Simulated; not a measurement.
Molecular dynamics on a 2×2×1 supercell (16 atoms) of CaZrN₂ (ordering on wurtzite), relaxed with r2SCAN. Forces come from PBEsol in a plane-wave code: a Nosé-Hoover thermostat at fixed volume, 600 K, steps of 3 fs. Computed, non-magnetic; the trajectory is short and the cell small, so nothing here is a converged average. The structure comes from a prototype and may be hypothetical.

```yaml
crystal:
  lattice:
    - [7.3999731769, 1.0e-10, 0.0]
    - [-3.6999865885, 6.4085647585, 0.0]
    - [0.0, 0.0, 5.6684599424]
  atoms:
    - { symbol: Ca, position: [0.1666666667, 0.3333333333, -0.0207275265] }
    - { symbol: Zr, position: [0.3333333333, 0.1666666667, 0.5051522393] }
    - { symbol: "N", position: [0.1666666667, 0.3333333333, 0.4205121759] }
    - { symbol: "N", position: [0.3333333333, 0.1666666667, 0.8450631112] }
    - { symbol: Ca, position: [0.1666666667, 0.8333333333, -0.0207275265] }
    - { symbol: Zr, position: [0.3333333333, 0.6666666667, 0.5051522393] }
    - { symbol: "N", position: [0.1666666667, 0.8333333333, 0.4205121759] }
    - { symbol: "N", position: [0.3333333333, 0.6666666667, 0.8450631112] }
    - { symbol: Ca, position: [0.6666666667, 0.3333333333, -0.0207275265] }
    - { symbol: Zr, position: [0.8333333333, 0.1666666667, 0.5051522393] }
    - { symbol: "N", position: [0.6666666667, 0.3333333333, 0.4205121759] }
    - { symbol: "N", position: [0.8333333333, 0.1666666667, 0.8450631112] }
    - { symbol: Ca, position: [0.6666666667, 0.8333333333, -0.0207275265] }
    - { symbol: Zr, position: [0.8333333333, 0.6666666667, 0.5051522393] }
    - { symbol: "N", position: [0.6666666667, 0.8333333333, 0.4205121759] }
    - { symbol: "N", position: [0.8333333333, 0.6666666667, 0.8450631112] }
kpoints:
  mp_grid: { grid: [3, 3, 2] }
hamiltonian:
  xc: pbesol
scf:
  occupations: { method: fermi_dirac, width: 0.052 }
md:
  ensemble: nvt_nose_hoover
  temperature: 600
  timestep: 3.0
  n_steps: 20
  initial_velocities: maxwell_boltzmann
  seed: 9156
```

Command: `dft run input.yaml --threads 4 --pin off --max-ram 3686MiB --backend cpu --events-out ev --progress --plain --runs-dir out`. Wall time 120 s on 4 threads of Arm Neoverse V1 (shared host); peak host memory 0.9 GiB.

| step | t (fs) | T (K) | free energy F from step 0 (meV/atom) | kinetic energy (meV/atom) | largest force (eV/Å) |
| --- | --- | --- | --- | --- | --- |
| 0 | 0 | 600 | 0.0 | 72.7 | 0.07 |
| 1 | 3 | 574 | 3.3 | 69.5 | 0.82 |
| 2 | 6 | 502 | 12.1 | 60.8 | 1.50 |
| 3 | 9 | 404 | 24.2 | 48.9 | 2.07 |
| 4 | 12 | 304 | 36.5 | 36.8 | 2.52 |
| 5 | 15 | 222 | 46.6 | 26.9 | 2.84 |
| 6 | 18 | 170 | 53.0 | 20.6 | 2.99 |
| 7 | 21 | 152 | 55.2 | 18.4 | 2.97 |
| 8 | 24 | 162 | 54.0 | 19.7 | 2.77 |
| 9 | 27 | 191 | 50.6 | 23.1 | 2.39 |
| 10 | 30 | 227 | 46.4 | 27.5 | 2.08 |
| 11 | 33 | 262 | 42.4 | 31.7 | 2.18 |
| 12 | 36 | 291 | 39.2 | 35.3 | 2.19 |
| 13 | 39 | 315 | 36.8 | 38.1 | 2.11 |
| 14 | 42 | 330 | 35.4 | 40.0 | 1.97 |
| 15 | 45 | 333 | 35.5 | 40.3 | 1.77 |
| 16 | 48 | 319 | 37.8 | 38.6 | 1.89 |
| 17 | 51 | 288 | 42.2 | 34.9 | 2.06 |
| 18 | 54 | 250 | 47.4 | 30.3 | 2.15 |
| 19 | 57 | 224 | 51.3 | 27.1 | 2.14 |
| 20 | 60 | 222 | 52.0 | 26.9 | 2.02 |

The temperature starts at 600 K, is lowest at step 7 (152 K, 21 fs) and ends at 222 K. The thermostat hasn't had time to restore it. The atoms start on their lattice sites with kinetic energy alone, so much of it first passes into potential energy. By the last step the atoms have moved 0.11 Å in the root mean square, the drift of the whole cell taken out, 0.22 Å at most.

Positions (Å) and forces (eV/Å) at step 20:
```
Ca   0.099   2.113  -0.258    -1.440   0.917   0.904
Zr   1.874   1.060   2.835    -0.229  -0.006   0.518
N    0.029   2.111   2.503    -0.157   0.362  -0.187
N    1.789   1.077   4.782     1.699  -0.741  -0.620
Ca  -1.899   5.313  -0.117     0.383   0.591  -0.318
Zr  -0.047   4.347   2.841     0.257  -1.111  -1.166
N   -1.826   5.373   2.160    -0.702  -0.087   1.629
N   -0.063   4.326   4.730     0.130  -0.185   0.775
Ca   3.771   2.160  -0.077    -0.679  -0.549  -0.061
Zr   5.559   1.098   2.986     0.549  -0.933  -1.701
N    3.771   2.136   2.539    -0.550   0.041  -0.699
N    5.536   1.041   4.878     0.378  -0.046   0.357
Ca   1.802   5.290  -0.155     0.357   0.062   0.336
Zr   3.682   4.220   2.848     0.219   1.036   0.522
N    1.807   5.275   2.319     0.603   0.399   0.695
N    3.754   4.227   4.811    -0.818   0.250  -0.984
```
